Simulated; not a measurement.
Relaxed ZrN (rock salt):

```xyz
2
Lattice="0.0000 2.2931 2.2931 2.2931 0.0000 2.2931 2.2931 2.2931 0.0000" Properties=species:S:1:pos:R:3 pbc="T T T"
N      0.0000     0.0000     0.0000
Zr     2.2931     2.2931     2.2931
```

Calculation: r2SCAN (plane waves to 500 eV, PAW, scalar-relativistic). k mesh 14×14×14 (Γ-centred), Fermi-Dirac smearing 0.05 eV. With partly filled bands, energies and forces of such displacements shift with the k mesh and the smearing. ZrN is run without spin polarisation. ZrN was relaxed with its symmetry unable to fall.

One atom of the cell was then moved (with its periodic images), all else fixed, and the forces (eV/Å) came out as:

```tsv
atom	Fx	Fy	Fz
N1	0.000	0.000	1.473
Zr2	0.000	0.000	-1.473
```

With two atoms only their relative shift counts; take N1 as fixed.

Question: Which atom was moved, and by which vector (Å)?

Answer: Zr2, by (0.00, 0.00, 0.14), 0.14 Å in all.

(For displaced atoms, the force is minus the slope of the energy, and its curvature is a force constant, which sets phonon frequencies.)
